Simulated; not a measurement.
TlF:
```xyz
8
Lattice="5.8874 0.0000 0.0000 0.0000 5.2782 0.0000 0.0000 0.0000 4.9202" Properties=species:S:1:pos:R:3 pbc="T T T"
Tl     1.5651     2.7238     1.2301
Tl     4.3223     2.5543     3.6902
Tl     1.5651     5.1934     3.6902
Tl     4.3223     0.0847     1.2301
F      5.0628     3.0012     1.2301
F      0.8246     2.2769     3.6902
F      5.0628     4.9160     3.6902
F      0.8246     0.3621     1.2301
```

Tensor components refer to the Cartesian frame of this cell.

**Question.** Give the high-frequency dielectric tensor and the Born effective charge tensors of the independent atoms from DFPT, plane-wave PAW LDA.

**Answer.** 
ε∞:
```
4.98  0.00  0.00
0.00  5.19  0.00
0.00  0.00  5.40
```
Z* of atom 1 (Tl), rows: field, columns: displacement, in e:
```
2.14  0.24  0.00
0.18  1.81  0.00
0.00  0.00  1.89
```
Z* of atom 5 (F), rows: field, columns: displacement, in e:
```
-2.14   0.21   0.00
 0.24  -1.81   0.00
 0.00   0.00  -1.89
```

Space group Pbcm. The first step of the workflow began from a Materials Project structure, measured or hypothetical; the Crystallography Open Database files this formula in space group No. 57, but the cells were not matched. Its standing as an ambient phase is unchecked. The LDA relaxation kept the symmetry of its start; its stability against distortions is not shown here. A crystal of weakly bound chains computed without a dispersion correction: the cell and the soft elastic constants depend strongly on that. Scalar-relativistic: spin–orbit coupling is off unless named, which matters more the heavier the elements.

Potentials: the earlier of the program's two PAW sets. The files were generated under PBE; for other functionals the program regenerates the frozen cores, and for LDA and PBEsol the local potential too.
